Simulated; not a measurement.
A run. Input:

Input:
```yaml
crystal:
  lattice:
    - [-1.975013493, 1.975013493, 4.7443509505]
    - [1.975013493, -1.975013493, 4.7443509505]
    - [1.975013493, 1.975013493, -4.7443509505]
  atoms:
    - { symbol: Y, position: [0.0, 0.0, 0.0] }
    - { symbol: Si, position: [0.6280222176, 0.6280222176, 0.0] }
    - { symbol: Si, position: [0.3719777824, 0.3719777824, 0.0] }
    - { symbol: Ni, position: [0.25, 0.75, 0.5] }
    - { symbol: Ni, position: [0.75, 0.25, 0.5] }
kpoints:
  mp_grid: { grid: [15, 15, 15] }
hamiltonian:
  xc: r2scan
  pseudopotentials: { paw: { folder: ./paw }, kind: paw }
scf:
  occupations: { method: gaussian, width: 0.05 }
relax:
  f_tol: 0.01
  max_steps: 60
  cell: { stress_tol: 0.015 }
output: { eigenvalues: true }
```

Output (shortened):

```
Pseudopotential: Y, paw, valence charge 11
Pseudopotential: Si, paw, valence charge 4
Pseudopotential: Ni, paw, valence charge 18
Functional definition: r2SCAN
Crystal: 5 atoms, lattice volume = 74.025 Å³
Basis set: ecut = 500 eV, 1865 PW (Γ), exchange–correlation on 180×180×180 points (64 copies of the dense FFT grid, shifted against one another)
Bands: 33, of which v1, the nominal top of the filled ones, is band 28 counted from 1 (27 counted from 0)
Symmetry: 16 space group operations
Space group: I4/mmm (ITA 139), of the structure as read, at distance tolerance 4.2e-5 Å
k-points: 288 of 3375
SCF 1 converged in 10 iterations: F = -16832.838894 eV  dr2 = 3.92e-8
relax step   1: F+E_penalty+E_count = -16832.83889370 eV  Δ(F+E_penalty+E_count) = +0.000e0 eV  max|allowed force component| = 3.070e-2 eV/Å  Δτ_max = 0.0000 Å  P = -0.031 GPa  Ω = 74.025 Å³  (10 SCF iters, dr2 threshold 1.00e-7 eV, accepted)
Crystal: 5 atoms, lattice volume = 74.036 Å³
SCF 2 converged in 6 iterations: F = -16832.838937 eV  dr2 = 1.72e-8
relax step   2: F+E_penalty+E_count = -16832.83893730 eV  Δ(F+E_penalty+E_count) = -4.360e-5 eV  max|allowed force component| = 1.667e-2 eV/Å  Δτ_max = 0.0011 Å  P = -0.037 GPa  Ω = 74.036 Å³  energy of the carried Pulay correction = -5.879e-6 eV  (6 SCF …
Crystal: 5 atoms, lattice volume = 74.015 Å³
SCF 3 converged in 6 iterations: F = -16832.838966 eV  dr2 = 2.84e-9
relax step   3: F+E_penalty+E_count = -16832.83896618 eV  Δ(F+E_penalty+E_count) = -2.887e-5 eV  max|allowed force component| = 9.165e-4 eV/Å  Δτ_max = 0.0011 Å  P = +0.024 GPa  Ω = 74.015 Å³  energy of the carried Pulay correction = +5.082e-6 eV  (6 SCF …
Crystal: 5 atoms, lattice volume = 74.031 Å³
SCF 4 converged in 7 iterations: F = -16832.838959 eV  dr2 = 6.02e-11
relax step   4: F+E_penalty+E_count = -16832.83895887 eV  Δ(F+E_penalty+E_count) = +7.308e-6 eV  max|allowed force component| = 4.932e-4 eV/Å  Δτ_max = 0.0000 Å  P = -0.007 GPa  Ω = 74.031 Å³  energy of the carried Pulay correction = -3.021e-6 eV  (7 SCF …
Crystal: 5 atoms, lattice volume = 74.031 Å³
SCF 5 converged in 7 iterations: F = -16832.838961 eV  dr2 = 1.46e-13
relax step   5: F+E_penalty+E_count = -16832.83896076 eV  Δ(F+E_penalty+E_count) = -1.897e-6 eV  max|allowed force component| = 4.968e-4 eV/Å  Δτ_max = 0.0000 Å  P = -0.007 GPa  Ω = 74.031 Å³  stress off target by 8.15e-3 GPa  SCF on the basis re-selected at …
SCF converged after 7 iterations
Free energy (F): -16832.838961 eV
Harris-Foulkes:  -16832.838961 eV  (|F-HF|=0.00e0)
Internal energy: -16832.834924 eV  (E = F + TS)
E sigma→0 (E₀):  -16832.836942 eV
Entropy (-TS):   -0.004037 eV (-0.807 meV/atom)
Fermi energy:    13.444899 eV
--- Per-component energies (eV) ---
  E_band       = -811.610281
  E_kinetic    = 1088.223077
  E_local      = -8783.653006  (includes V_loc(G=0)·N_el)
  E_nonlocal   = -160.650592
  E_hartree    = 4483.251120
  E_xc         = -502.430897
  E_vxc        = -661.634040  (∫ρ·V_xc dr)
  E_paw        = -7208.708691  (= ΣΔE_a)
  E_vpaw       = -1299.523639  (= ΣTr[D̂ρ^β])
  E_aug_tail   = 0.000979  (compensation charges beyond the density's cutoff)
  E_vtau       = 39.124685  (kinetic-family band-sum trace: ∫τ·v_τ [+ j·A + Jᵃ·Aᵃ] dr)
  E_ewald      = -5747.959961
  E_core_change = -0.906954  (= ΣΔE_core)
  E_smearing   = -0.004037  (= −TS)
  E_closure    =  0.000000  (closes the sum)
  Σ components = -16832.838961   (vs F -16832.838961, Δ=0.00e0)
--- Forces (eV/Å), atoms counted from 1 ---
  atom   1  Y      0.00000000     0.00000000     0.00000000
  atom   2  Si     0.00000000     0.00000000    -0.00049684
  atom   3  Si     0.00000000     0.00000000     0.00049684
  atom   4  Ni     0.00000000     0.00000000     0.00000000
  atom   5  Ni     0.00000000     0.00000000     0.00000000
  max |Σ_I F_I| component: 2.08e-17 eV/Å
--- Stress (GPa, compression-positive) ---
       -0.008149       0.000000       0.000000
        0.000000      -0.008149       0.000000
        0.000000       0.000000      -0.005692
  P = ⅓ Tr σ = -0.0073 GPa (-0.073 kbar)
--- Band table (eV; the first three rows and the last of 288) ---
  k-point 0: bands = ["-93.5425", "-93.5378", "-52.4616", "-52.4616", "-52.4471", "-52.4407", "-52.4299", "-52.4299", "-30.2044", "-9.6082", "-9.5443", "-9.5443", "1.7737", "6.5511", "7.4484", "9.8484", "9.8484", "10.2205", "10.7362", "10.9521", "10.9521", …
  k-point 1: bands = ["-93.5424", "-93.5379", "-52.4618", "-52.4601", "-52.4469", "-52.4408", "-52.4314", "-52.4298", "-30.2037", "-9.6067", "-9.5521", "-9.5499", "1.8634", "6.5250", "7.5202", "9.7184", "9.8604", "10.2740", "10.6305", "10.7375", "11.1377", …
  k-point 2: bands = ["-93.5421", "-93.5382", "-52.4622", "-52.4559", "-52.4465", "-52.4412", "-52.4358", "-52.4294", "-30.2018", "-9.6026", "-9.5732", "-9.5657", "2.1215", "6.4615", "7.7048", "9.4271", "9.8970", "10.1661", "10.3699", "10.5473", "11.4133", …
  k-point 287: bands = ["-93.5424", "-93.5378", "-52.4613", "-52.4613", "-52.4470", "-52.4408", "-52.4303", "-52.4302", "-30.2036", "-9.6327", "-9.5520", "-9.5437", "3.4092", "3.4533", "8.6638", "9.8405", "9.8614", "10.2802", "10.3651", "10.6153", "10.6428", …
--- Relaxed structure (4 steps of the walk, 4 accepted, 1 SCFs on fresh bases) ---
  F+E_penalty+E_count = -16832.83896076 eV   max|allowed force component| = 4.968e-4 eV/Å   (the final SCF, on the basis selected at the relaxed cell)
  cell:  # Å, volume = 74.0306 Å³
    - [-1.9754714306122951, 1.9754714306122951, 4.742528273052589]
    - [1.9754714306122951, -1.9754714306122951, 4.742528273052589]
    - [1.9754714306122951, 1.9754714306122951, -4.742528273052589]
  atoms:
    - { symbol: Y, position: [0.0, 0.0, 0.0] }
    - { symbol: Si, position: [0.6282619825302339, 0.6282619825302339, 0.0] }
    - { symbol: Si, position: [0.37173801746976626, 0.37173801746976626, 0.0] }
    - { symbol: Ni, position: [0.2500000000000001, 0.75, 0.5] }
    - { symbol: Ni, position: [0.75, 0.2500000000000001, 0.5] }
```

Cost: about 6 core-minutes (a rough figure) on shared cores.

The workflow started from a Materials Project entry (that database holds measured and hypothetical structures alike); the Crystallography Open Database files this formula in space group No. 139, but the cells were not matched. Whether it is the stable phase at ambient conditions was not checked. Symmetry was held in the r²SCAN relaxation; whether a distortion lowers the energy is not shown. The run is not spin-polarised. Scalar-relativistic: spin–orbit coupling is off unless named, which matters more the heavier the elements.

Potentials: the earlier of the program's two PAW sets. The files were generated under PBE; for other functionals the program regenerates the frozen cores, and for LDA and PBEsol the local potential too.

The program is a plane-wave DFT code.
